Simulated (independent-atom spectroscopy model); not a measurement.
Model calculation of the angle-resolved photoelectron peak ratio of a uniform film on a substrate, with effective attenuation lengths from TPP-2M inelastic mean free paths (nominal band gaps) corrected for elastic scattering by the single-scattering albedo, Dirac-Hartree-Slater cross sections, magic-angle geometry in the dipole approximation. Angles are from the surface normal. Film Al (2.64 g/cm³) on GaN (6.15 g/cm³), photon energy 1253.6 eV, peaks Al 2s (film) and Ga 3p3/2 (substrate).

Attenuation lengths: 2.37 nm for the film peak in the film, 2.40 nm for the substrate peak in the film and 1.76 nm in the substrate.

**Question.** The model is R = R∞·[1 − exp(−d/(L_f cos θ))]/exp(−d/(L_s cos θ)), with L_f and L_s the lengths of the film and substrate peaks in the film, and R∞ = 0.6398 the ratio of the two bulk signals. How thick is the film?

```csv
emission angle (°),film/substrate ratio
0,93.7
10,101
20,129
30,203
```

**Answer.** d = 12 nm. At normal emission 1 − exp(−d/L_f) = 0.994 and exp(−d/L_s) = 0.00679, which gives R ≈ 93.7.
